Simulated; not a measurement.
Task: Monolayer HfAs4Si2 (MA2Z4 (octahedral core, outer Z over the far inner Z)-type, P-3m1 in the vacuum cell, 7 atoms) is relaxed with the unnamed program at the PBE level (PAW). What in-plane lattice and thickness result?

Result: a = 3.778 Å; 9.89 Å between the outermost nuclei.

Electronic character: metallic. Work function: 4.51 eV. Gap with spin–orbit coupling: none. Highest zone-centre frequency: 442 cm⁻¹. Dynamical stability at Γ: no clearly imaginary mode.

The layer was typed in or built on a layer type; whether it exists free-standing was not checked. The PBE relaxation kept the symmetry of its start. The run is not spin-polarised. As this level gives no gap, phonon frequencies hold no LO–TO term and depend on the k-mesh and smearing (Fermi–Dirac, 0.1 eV here). Spin–orbit coupling is left out wherever it is not named.

Potentials: the later of the program's two PAW sets.
